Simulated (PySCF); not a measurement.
## What different calculations give for the cation H7Si3⁺ (charge +1, singlet; SMILES of the skeleton, without the charge: [SiH2][SiH2][SiH3])

**Molecular properties.** Highest occupied level: -15.25 eV (HF/def2-TZVPD, PySCF) [1]. Highest occupied level: -12.12 eV (PBE/def2-TZVPD, PySCF) [1]. Highest occupied level: -15.14 eV (ωB97X/def2-TZVPD, PySCF) [1]. Orbital gap: 9.60 eV (HF/def2-TZVPD, PySCF) [1]. Orbital gap: 2.49 eV (PBE/def2-TZVPD, PySCF) [1]. Orbital gap: 8.32 eV (ωB97X/def2-TZVPD, PySCF) [1].

[1] gas phase, geometry B3LYP-D3(BJ)/def2-SVP: one of Cs symmetry for HF and PBE, another without symmetry for ωB97X.

Read each number with its level of theory.
